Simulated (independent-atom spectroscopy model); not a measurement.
Simulated ion backscattering from a thin film (Rutherford cross sections with L'Ecuyer screening, mean atomic weights, no energy loss or resonances); ideal resolution, and atoms about as light as the ion give no peak. Conditions: 2 MeV ⁴He ions, scattering angle 150°.

**Question.** Which composition gives this spectrum?

```
energy (keV)  relative intensity
         467                 1.1
        1552                13.8
        1711               100.0
```

In this model the signal per atom, relative to the largest, is 0.0110 for the peak at 467, 0.413 for the peak at 1552, 1.00 for the peak at 1711.

A. CoBMo
B. CoB₂Mo₂
C. Co₂₁B₆Mo₂
D. CoB₃Mo₃

**Answer.** D. Assignments: 467 B, 1552 Co, 1711 Mo. Intensity over signal per atom gives B 1.1/0.0110 ≈ 100, Co 13.8/0.413 ≈ 33, Mo 100.0/1.00 ≈ 100, in the ratio 3 : 1 : 3.
